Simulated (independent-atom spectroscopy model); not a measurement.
Simulated ion backscattering from a thin film (Rutherford cross sections with L'Ecuyer screening, mean atomic weights, no energy loss or resonances); ideal resolution, and atoms about as light as the ion give no peak. Conditions: 2 MeV ⁴He ions, scattering angle 165°.

Problem. Which composition gives this spectrum?

```
energy (keV)  relative intensity
        1501                24.9
        1752               100.0
        1820                30.7
```

In this model the signal per atom, relative to the largest, is 0.135 for the peak at 1501, 0.543 for the peak at 1752, 1.00 for the peak at 1820.

A. Er₂Mn₆Sn₅
B. ErMn₆Sn₆
C. Er₂Mn₅Sn₆
D. Er₂Mn₅Sn₅

Solution. B. Assignments: 1501 Mn, 1752 Sn, 1820 Er. Intensity over signal per atom gives Mn 24.9/0.135 ≈ 180, Sn 100.0/0.543 ≈ 180, Er 30.7/1.00 ≈ 31, in the ratio 6 : 6 : 1.
